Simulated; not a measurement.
SiB (wurtzite, space group No. 186) at seven volumes, LDA (plane waves, PAW), shape and atoms relaxed at each. One row is withheld.

| V (Å³/atom) | P (GPa) |
|---|---|
| 11.168 | 14.86 |
| 11.537 | 9.18 |
| 11.905 | 4.27 |
| 12.273 | 0.00 |
| 12.641 | ? |
| 13.009 | -6.53 |
| 13.377 | -9.38 |

**Question.** Fit the shown pressures and predict the withheld one.

**Answer.** Third-order Birch–Murnaghan: P = (3/2)B₀(x^(7/2) − x^(5/2))[1 + (3/4)(B′ − 4)(x − 1)] with x = (V₀/V)^(2/3). Least squares on the six rows gives V₀ = 12.280 Å³/atom, B₀ = 129.3 GPa, B′ = 4.03. At V = 12.641, x = 0.9809 and P = -3.53 GPa. The run itself gave -3.35 GPa.

Space group P6_3mc (wurtzite). The workflow started from a Materials Project entry (that database holds measured and hypothetical structures alike); the Crystallography Open Database copy checked does not list it. Whether it is the stable phase at ambient conditions was not checked. The cell was relaxed with LDA under the symmetry of its start. At this level the phase is mechanically unstable. It is held only by the symmetry kept in the runs, so it is not even metastable at this level. Its formation energy is positive too.

Potentials: the later of the program's two PAW sets.
